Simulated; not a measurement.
A starting guess for Ge₂Pd:

```yaml
crystal:
  lattice:
    - [0.00000, 3.05174, 3.05174]
    - [3.05174, 0.00000, 3.05174]
    - [3.05174, 3.05174, 0.00000]
  atoms:
    - { symbol: Pd, position: [0.00000, 0.00000, 0.00000] }
    - { symbol: Ge, position: [0.25000, 0.25000, 0.25000] }
    - { symbol: Ge, position: [0.75000, 0.75000, 0.75000] }
```

Q: What pressure does DFT-PBE with PAW potentials find here?

A: -1.1 GPa.

Q: Cell and atoms are relaxed under the start's symmetry. What changes?

A: The volume shrinks by 1.1 % and the energy changes by -1 meV/atom; space group Fm-3m. Structure at the end of this first relaxation, on a coarse k-mesh:
```yaml
crystal:
  lattice:
    - [0.00000, 3.04044, 3.04044]
    - [3.04044, 0.00000, 3.04044]
    - [3.04044, 3.04044, 0.00000]
  atoms:
    - { symbol: Pd, position: [0.00000, 0.00000, 0.00000] }
    - { symbol: Ge, position: [0.25000, 0.25000, 0.25000] }
    - { symbol: Ge, position: [0.75000, 0.75000, 0.75000] }
```

A made-up cell: these elements were put on the sites of a structure type; neither database checked (COD, Materials Project) lists it. Whether it is the stable phase at ambient conditions was not checked. The cell was relaxed with PBE under the symmetry of its start; whether a distortion lowers the energy is not shown. The run is not spin-polarised.

Potentials: the later of the program's two PAW sets.
